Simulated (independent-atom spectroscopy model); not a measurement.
## Ion backscattering of EuSb₂S₄

Material: EuSb₂S₄, density 5.286 g/cm³ (from a DFT-relaxed cell). Simulated ion backscattering from a thin film (Rutherford cross sections with L'Ecuyer screening, mean atomic weights, no energy loss or resonances); ideal resolution, and atoms about as light as the ion give no peak.

Conditions: 2 MeV ⁷Li ions, scattering angle 170°.

| energy (keV) | assignment | relative intensity | kinematic factor | cross section (b/sr) |
| --- | --- | --- | --- | --- |
| 827 | S | 18.2 | 0.4135 | 0.686 |
| 1591 | Sb | 100.0 | 0.7953 | 7.54 |
| 1665 | Eu | 76.1 | 0.8324 | 11.5 |

Question: How do the shares of the listed intensity compare with the atomic fractions?

Answer: Sb: 51.5 % of the intensity, 28.6 % of the atoms; Eu: 39.2 % of the intensity, 14.3 % of the atoms; S: 9.4 % of the intensity, 57.1 % of the atoms. The Rutherford cross section grows roughly as Z².
